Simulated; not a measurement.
MgSe (zinc blende, F-43m), DFT-PBEsol with PAW potentials: ε∞ = 4.76, cell volume 52.32 Å³. Infrared-active transverse modes:

```csv
ω_TO (cm⁻¹),oscillator strength S_xx (e²/amu)
269.9,0.1927
```

Problem. Compute the static dielectric constant.

Solution. Each mode adds (4.921e7/V) S/ω²: 2.49. So ε0 = 7.25.

Problem. What LO frequency does the Lyddane–Sachs–Teller relation give?

Solution. ω_LO = ω_TO √(ε0/ε∞) = 333 cm⁻¹.

A made-up cell: these elements were put on the sites of a structure type; the Crystallography Open Database copy checked does not list it. COD files the formula under space group No. 225, so this cell is another polymorph or a model. Its standing as an ambient phase is unchecked. The cell was relaxed with PBEsol under the symmetry of its start; phonons on a q-mesh show no instability. Scalar-relativistic: spin–orbit coupling is off unless named, which matters more the heavier the elements.

Potentials: the later of the program's two PAW sets.
